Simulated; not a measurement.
CsHgCl₃:
```cif
data_Cl3CsHg
_chemical_formula_sum 'Cs1 Hg1 Cl3'
_space_group_name_H-M_alt 'P 1'
_space_group_IT_number 1
_cell_length_a 5.26886
_cell_length_b 5.26886
_cell_length_c 5.26886
_cell_angle_alpha 90.000
_cell_angle_beta 90.000
_cell_angle_gamma 90.000
loop_
_space_group_symop_operation_xyz
  'x, y, z'
loop_
_atom_site_label
_atom_site_type_symbol
_atom_site_fract_x
_atom_site_fract_y
_atom_site_fract_z
_atom_site_occupancy
Cs1 Cs 0.00000 0.00000 0.00000 1
Hg1 Hg 0.50000 0.50000 0.50000 1
Cl1 Cl 0.00000 0.50000 0.50000 1
Cl2 Cl 0.50000 0.00000 0.50000 1
Cl3 Cl 0.50000 0.50000 0.00000 1
```

Relaxed with PBEsol.

### Question
Decompose the optical modes at the zone centre into irreducible representations, and say which are infrared and Raman allowed.

### Answer
Point group m-3m: Γ_opt = 3T1u + T2u. Infrared: T1u. Raman: none.

### Question
Assign frequencies (DFPT, PBEsol in a plane-wave PAW code).

### Answer
T1u 37, T1u 63, T2u 64, T1u 221 cm⁻¹.

Space group Pm-3m (cubic perovskite). The workflow started from an entry of the Crystallography Open Database (COD), which files this formula under 2 space groups. Whether it is the stable phase at ambient conditions was not checked. The PBEsol relaxation kept the symmetry of its start; of distortions, only those at the zone centre were tested. As this level gives no gap, phonon frequencies hold no LO–TO term and depend on the k-mesh and smearing (Fermi–Dirac, 0.1 eV here). Scalar-relativistic: spin–orbit coupling is off unless named, which matters more the heavier the elements.

Potentials: the later of the program's two PAW sets.
